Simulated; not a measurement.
A starting guess for CaO:

```xyz
2
Lattice="2.5034 1.4453 2.8317 -2.5034 1.4453 2.8317 0.0000 -2.8907 2.8317" Properties=species:S:1:pos:R:3 pbc="T T T"
Ca     0.0000     0.0000     0.0000
O      0.0000     0.0000     4.2475
```

Question: What pressure does the unnamed program at the PBE level (PAW) find here?

Answer: -15.0 GPa.

Question: Cell and atoms are relaxed under the start's symmetry. What changes?

Answer: The volume shrinks by 54.2 % and the energy changes by -1975 meV/atom; space group Fm-3m (from R-3m). Structure at the end of this first relaxation, on a coarse k-mesh:
```xyz
2
Lattice="1.7080 0.9861 2.7892 -1.7080 0.9861 2.7892 0.0000 -1.9722 2.7892" Properties=species:S:1:pos:R:3 pbc="T T T"
Ca     0.0000     0.0000     0.0000
O      0.0000     0.0000     4.1838
```

The cell was relaxed with PBE under the symmetry of its start.

Potentials: the later of the program's two PAW sets.
